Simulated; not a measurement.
From formation energies to a reaction energy: In3P

Computed with DFT PBE, scalar-relativistic, plane waves, PAW. All cells share a 420 eV cutoff and Γ-centred k meshes spaced at most about 0.3 Å⁻¹ (about 0.25 or finer for metals, 2π included). No spin polarisation.

The zero of energy is the elements' standard structures at the same level; no fitted shifts are applied. The references include black phosphorus.

These are static total energies at zero pressure. The reference form of P is held partly by dispersion forces, which this level lacks.

A trial structure of In3P (reached from: Nb3Sb type (Pm-3n); relaxed: space group Pm-3n (No. 223), a = 5.861 Å) has a formation energy of 0.251 eV/atom. At its composition the lowest mixture among the elements and 2 reference phases computed alike (others may be missing) consists of these:

| phase | source | ΔE_f (eV/atom) |
| --- | --- | --- |
| In (solid) | element | -0.002 |
| InP (F-43m) | Materials Project | -0.245 |

The lowest database cell of In (-0.002) lies slightly below the reference, hence the non-zero entry.

**Question.** Write the balanced decomposition and find its energy per atom, per formula unit and per mole of formula units.

**Answer.** Balancing In and P gives In3P → 2 In + InP. The left side holds 4 atoms, and the products take 2/4 (In) and 2/4 (InP) of them. The mixture therefore lies at 2/4 × (-0.002) + 2/4 × (-0.245) = -0.124 eV/atom. The reaction energy is -0.124 − (0.251) = -0.375 eV/atom. Times 4 atoms that is -1.500 eV per In3P, and times 96.485 it is -145 kJ per mole of In3P. Decomposition is downhill, so the trial structure is unstable against this mixture.
